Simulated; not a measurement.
The relaxed structure here is a generated cell of BeS: the first start was made by a random draw of sites in a space group, and the end was not matched to a known phase here, so it may be hypothetical.

A relaxed structure of BeS. All values below come from PBEsol (plane waves to 420 eV, PAW, scalar-relativistic).

```
CELL_PARAMETERS angstrom
     -1.54584     1.54584     5.33624
      1.54584    -1.54584     5.33624
      1.54584     1.54584    -5.33624
ATOMIC_POSITIONS crystal
  Be 0.77051 0.77051 0.00000
  Be 0.52051 0.02051 0.50000
  S  0.16918 0.16918 0.00000
  S  0.91918 0.41918 0.50000
```

Q: Determine the symmetry and give the standard cell with its independent sites.

A: Space group I4₁md (No. 109); a = b = 3.092 Å, c = 10.672 Å, α = β = γ = 90.00°. The group is polar, so the origin along c is free: all z may be shifted together, and one choice is given.

```csv
atom,site,symmetry,x,y,z
Be,4a,2mm.,0.0000,0.0000,0.5205
S,4a,2mm.,0.0000,0.0000,0.9192
```

Q: Give the shortest distances between elements (the closest pairs, up to four, under 3.6 Å).

A: Be–S 2.22 Å; S–S 3.08 Å; Be–Be 3.08 Å.

- Volume per atom = 12.75 Å³
- Band gap = no gap (metallic)
- Density of states at the Fermi level = about 0.28 states/eV/atom (0.05 eV Fermi–Dirac broadening, 21×21×21 k-mesh)

No spin polarisation in the result.

The run could not lower the symmetry of its start; a shaken copy of this end point relaxes with PBEsol to P6₃mc (No. 186), 0.87 eV/atom lower.
